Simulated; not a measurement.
TiAs₄Ge₂:
```xyz
7
Lattice="3.7923 0.0000 0.0000 -1.8961 3.2842 0.0000 0.0000 0.0000 46.0000" Properties=species:S:1:pos:R:3 pbc="T T F"
As     0.0000     2.1895    18.0258
Ge     1.8961     1.0947    19.1619
As     1.8961     1.0947    21.5916
Ti     0.0000     0.0000    23.0000
As     0.0000     2.1895    24.4084
Ge     0.0000     2.1895    26.8381
As     1.8961     1.0947    27.9742
```
Free-standing layer in the xy plane with vacuum along z and no interaction between images.

In-plane strain on the PBE-relaxed layer, atoms relaxed; PBE (plane waves, PAW). Strained cells keep their symmetry and size, so buckling under compression is not allowed; words on stability below refer to the unstrained layer.

```
strain x / y (%)  ΔE (meV/atom)  tension xx (N/m)  tension yy (N/m)  thickness (Å)  work function (eV)
----------------  -------------  ----------------  ----------------  -------------  ------------------
-2 / -2                     7.4             -3.46             -3.46          10.07                4.59
-1 / 0                      0.7             -1.29             -0.37           9.98                4.64
0 / 0                       0.0              0.00              0.00           9.95                4.66
1 / 0                       0.7              1.26              0.35           9.92                4.67
2 / 2                       7.1              3.08              3.08           9.84                4.71
4 / 4                      27.5              5.73              5.73           9.75                4.76
```

Space group P-3m1 (MA2Z4 (octahedral core, outer Z over the far inner Z)-type). The layer was typed in or built on a layer type; whether it exists free-standing was not checked. The cell was relaxed with PBE under the symmetry of its start; its stability against distortions is not shown here. The run is not spin-polarised.

Potentials: the later of the program's two PAW sets.
